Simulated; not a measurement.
**Ba3MoN3: Field gradients at the nuclei**

The cell is a Materials Project structure (computed, not necessarily an observed phase), taken as it stands.

```yaml
crystal:
  lattice:
    - [8.50236, 0.00000, 0.00000]
    - [-4.25118, 7.36326, 0.00000]
    - [0.00000, 0.00000, 5.63470]
  atoms:
    - { symbol: Ba, position: [0.91115, 0.64130, 0.25000] }
    - { symbol: Ba, position: [0.73014, 0.08885, 0.25000] }
    - { symbol: Ba, position: [0.35870, 0.26986, 0.25000] }
    - { symbol: Ba, position: [0.08885, 0.35870, 0.75000] }
    - { symbol: Ba, position: [0.26986, 0.91115, 0.75000] }
    - { symbol: Ba, position: [0.64130, 0.73014, 0.75000] }
    - { symbol: Mo, position: [0.66667, 0.33333, 0.75000] }
    - { symbol: Mo, position: [0.33333, 0.66667, 0.25000] }
    - { symbol: N, position: [0.87451, 0.56177, 0.75000] }
    - { symbol: N, position: [0.68726, 0.12549, 0.75000] }
    - { symbol: N, position: [0.43823, 0.31274, 0.75000] }
    - { symbol: N, position: [0.12549, 0.43823, 0.25000] }
    - { symbol: N, position: [0.31274, 0.87451, 0.25000] }
    - { symbol: N, position: [0.56177, 0.68726, 0.25000] }
```

Sites (sets of like atoms) are named by element and the number of their first atom in this list.

The numbers come from a DFT calculation (r2SCAN, plane waves and PAW, scalar-relativistic, collinear spin, 500 eV cutoff, Γ-centred 4×4×5 k-points, Fermi–Dirac smearing 0.02 eV). Start moments as typed (μB): 2 on each Mo, none on the rest.

V_zz is the principal component of the electric field gradient with the largest magnitude, η = (V_xx − V_yy)/V_zz and C_Q = eQV_zz/h. Directions are in the Cartesian axes of the cell vectors above, for the atom listed; none is given where the gradient is under 0.02 or η is above 0.95.

```tsv
site	first atom	first shell	V_zz (10²¹ V/m²)	η	direction of V_zz (x, y, z)
Ba	1	5 N at 2.88–3.18 Å	5.66	0.14	-0.01 1.00 0.00
Mo	7	3 N at 1.86 Å	28.7	0.00	0.00 0.00 1.00
N	9	1 Mo at 1.86 Å; also 5 Ba at 2.88–3.18 Å	4.58	0.55	0.00 0.00 1.00
```

An axis of threefold or higher order runs through Mo, so V_zz lies along it and η is zero.

The largest force is 0.6 eV/Å, so the atoms aren't at the calculated equilibrium and relaxing them would move these values. The program didn't check the stability of this electronic state in full, so a lower one may lie near. Without spin–orbit coupling (the program notes it for Ba and Mo) the gradients can shift by some per cent, and by up to a factor of two, as the program warns. With a gap of 0.4 eV on this mesh, the gradients can still move by some per cent as the k-mesh gets denser. The start moments die out, and the run ends without spin.

Timing: the run behind this (14 atoms in its input) took 4.2 min of wall time on one thread of Arm Neoverse V2, with a peak memory of 1.8 GiB. Launch command: `dft run input.yaml --threads 1 --pin off --max-ram 3072MiB --backend cpu --events-out ev --progress --plain --runs-dir out`. The host was shared, so the time is rough. The program was a development build.
